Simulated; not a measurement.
A scan (energy against volume; even scaling of the relaxed cell, symmetry kept) gave these values. All values below come from PBEsol (plane waves to 420 eV, PAW, scalar-relativistic).

| Item | Result |
|---|---|
| Bulk modulus at fixed cell shape B₀ (third-order Birch-Murnaghan fit) | 16.4 GPa |
| Pressure derivative B₀′ (fit) | 6.8 |
| Equilibrium volume of the fit | 34.23 Å³/atom |

### Question
Of these crystals, all scanned alike, which one is it?
A) Cs₂Pd(IBr₂)₂ (space group I4/mmm)
B) IrO₂ (rutile)
C) Al₂O₃ (corundum)
D) HgO (space group Pnma)

### Answer
A, Cs₂Pd(IBr₂)₂ (space group I4/mmm). The others have, for the bulk modulus at fixed cell shape: IrO2 306 GPa, HgO 42.8 GPa, Al2O3 242 GPa

All were relaxed with their symmetry unable to fall. Cs2Pd(IBr2)2 is run without spin polarisation and with no Hubbard U. IrO2 is run without spin polarisation and with no Hubbard U. Spin-orbit coupling is left out. With the shape held, the modulus is that of even scaling; a crystal free to change shape is softer.

(A scan under strain: stresses follow from slopes of the energy per volume, elastic moduli from its curvatures.)
